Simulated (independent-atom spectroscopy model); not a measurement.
Calculated: angle-resolved photoelectron peak ratio of a uniform film on a substrate, with effective attenuation lengths from TPP-2M inelastic mean free paths (nominal band gaps) corrected for elastic scattering by the single-scattering albedo, Dirac-Hartree-Slater cross sections, magic-angle geometry in the dipole approximation. Angles are from the surface normal. Film Au (19.27 g/cm³) on MgO (3.58 g/cm³), photon energy 1253.6 eV, peaks Au 4f7/2 (film) and O 1s (substrate).

Attenuation lengths: 1.05 nm for the film peak in the film, 0.740 nm for the substrate peak in the film and 1.59 nm in the substrate.

Question: The model is R = R∞·[1 − exp(−d/(L_f cos θ))]/exp(−d/(L_s cos θ)), with L_f and L_s the lengths of the film and substrate peaks in the film, and R∞ = 2.471 the ratio of the two bulk signals. How thick is the film?

```
emission angle (°)  film/substrate ratio
                 0                  1.69
                10                  1.72
                20                  1.85
                30                  2.08
                40                  2.51
                45                  2.85
                50                  3.34
                55                  4.06
```

Answer: d = 0.47 nm. At normal emission 1 − exp(−d/L_f) = 0.362 and exp(−d/L_s) = 0.530, which gives R ≈ 1.69.
